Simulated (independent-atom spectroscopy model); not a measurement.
# X-ray fluorescence of ZrHCl

Material: ZrHCl, density 4.341 g/cm³ (from a DFT-relaxed cell). Calculated with the Sherman equation for a thick sample under monochromatic light: primary fluorescence only, ideal detector. Only a fixed set of main lines is modelled (Kα, Kβ; from Sc Lℓ, Lη, Lα, Lβ1-4,6,15, Lγ1-3; from Gd Mα and Mβ, which are rough), and Siegbahn partners within 80 eV are merged at their weighted mean. Lines under 1 keV or 0.3 % are left out.

Input settings:

```yaml
task: "xrf"
elements: ["Zr", "H", "Cl"]
counts: [1, 1, 1]
density: 4.341   # g/cm^3
photon_energy: 20.216   # keV
incidence_angle: 45   # deg
take_off_angle: 45   # deg
```

Conditions: 20.216 keV photons, incidence 45°, take-off 45° from the surface.

| energy (keV) | assignment | relative intensity | depth (μm) |
| --- | --- | --- | --- |
| 2.042 | Zr Lα1,2 | 0.59 | 2.3 |
| 15.691 | Zr Kα2 | 52.0 | 23 |
| 15.775 | Zr Kα1 | 100.0 | 23 |
| 17.662 | Zr Kβ1,3 | 26.8 | 24 |
| 17.969 | Zr Kβ2 | 3.9 | 25 |

The depth is the 1/e sampling depth of each line in this geometry.

No peak is listed for H, Cl: its lines are not excited, lie outside the range or fall under the cut.
